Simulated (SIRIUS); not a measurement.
A self-consistent single point of Ag (P6_3/mmc, 4 atoms in the cell; from Materials Project mp-10597, changed as shown).

```xyz
4
Lattice="2.9203 0.0000 0.0000 0.0000 5.0581 0.0000 0.0000 0.0000 4.6984" Properties=species:S:1:pos:R:3 pbc="T T T"
Ag     0.0000     1.6860     1.1746
Ag     1.4601     0.8430     3.5238
Ag     1.4601     4.2150     1.1746
Ag     0.0000     3.3720     3.5238
```

Method: LDA (PW92), GBRV LDA ultrasoft pseudopotentials (plane waves; SIRIUS).

SIRIUS settings:

- parameters.ngridk: 8 6 6
- parameters.xc_functionals: [XC_LDA_X, XC_LDA_C_PW]
- parameters.gk_cutoff: 6.325 1/bohr
- parameters.pw_cutoff: 14.143 1/bohr
- parameters.smearing: fermi_dirac
- parameters.smearing_width: 0.00367493 Ha
- potentials: GBRV LDA ultrasoft pseudopotentials
- parameters.electronic_structure_method: pseudopotential
- parameters.num_bands: 46
- parameters.num_mag_dims: 0
- parameters.num_dft_iter: 100
- parameters.energy_tol: 1e-07 Ha
- parameters.density_tol: 1e-06
- mixer.type: anderson
- mixer.beta: 0.3
- mixer.use_hartree: true

Results:

```
Item                                                      Result
------------------------------------------------  --------------
Number of valence electrons                                   76
Number of bands                                               46
Number of k-points after the program's reduction              80
Number of plane waves (most at a k-point)                   2019
Number of SCF iterations                                      13
FFT grid                                            27 × 48 × 45
Free energy E − TS                                -16093.8221 eV
Fermi level (on the code's own zero)                    16.59 eV
Pressure                                              -10.16 GPa
Largest force (vector length)                         0.008 eV/Å
```

Forces (eV/Å):
| atom | Fx | Fy | Fz |
|---|---|---|---|
| Ag1 | 0.000 | 0.008 | 0.000 |
| Ag2 | 0.000 | -0.008 | 0.000 |
| Ag3 | 0.000 | 0.008 | 0.000 |
| Ag4 | 0.000 | -0.008 | 0.000 |

Stress (GPa, positive for compression):
```
 -9.70    0.00    0.00
  0.00  -11.41    0.00
  0.00    0.00   -9.36
```

For comparison: a first run was changed to give this one (lattice scaled by 0.98), and from it to this one the free energy goes down by 72.0 meV/atom, the pressure goes from -14.40 to -10.16 GPa and the largest force hardly changes (0.006 to 0.008 eV/Å).

The structure comes from a collection of computed structures, made at another level of theory; the collection holds predicted forms beside known ones. Its lattice was then scaled. No clean gap shows at this smearing width and mesh (spacing up to 0.27 Å⁻¹); the mesh is coarse for partly filled bands, so the values carry mesh errors.

Cost on one core: very roughly 2.3 core-minutes.
